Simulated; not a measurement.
Formation energies at 0 K from the unnamed program at the PBE level (PAW), against the elements in the same set-up, with no fitted corrections:

```
phase                               ΔH_f (eV/atom)
----------------------------------  --------------
HfS2, CdI2 type                             -1.576
HfS, P-6m2 (Hf on 1a, S on 1f)              -1.495
Hf2S, P6_3/mmc (Hf on 4f, S on 2b)          -1.025
```

Question: Is HfS3, P2_1/m (Hf on 2e, S on 2e, S on 2e, S on 2e) stable against these phases and the elements? Estimate its formation energy too.

Answer: Its ΔH_f is -1.191 eV/atom. The lowest competing mixture is 0.75 HfS2 + 0.25 S (fractions of atoms) at -1.182 eV/atom, so it lies 9 meV/atom below it and is stable within this set. The full set behind this holds at least three quarters of the ordered compounds of these elements in the selection from the Crystallography Open Database that was checked; others could change the result.

Relaxed far from the usual cell of the phase: HfS2, CdI2 type. Standing as an ambient phase not checked: HfS3, P2_1/m (Hf on 2e, S on 2e, S on 2e, S on 2e); HfS, P-6m2 (Hf on 1a, S on 1f); Hf2S, P6_3/mmc (Hf on 4f, S on 2b). Weakly bound layers, chains or molecules computed without a dispersion correction, so cells and soft constants are ill determined, and the margin of 9 meV/atom is too small to settle the stability of HfS3: solid S (S8 rings, the reference for sulfur); HfS3, P2_1/m (Hf on 2e, S on 2e, S on 2e, S on 2e); HfS2, CdI2 type. All cells were relaxed under the symmetry of their starts (and spin orders); stability against distortions was not tested throughout. Rows with no word on spin ran without spin polarisation. Scalar-relativistic: spin–orbit coupling is off unless named, which matters more the heavier the elements.

Potentials: the earlier of the program's two PAW sets.

Formation energies count from the lowest solids of the elements computed at the same level, not from gases.
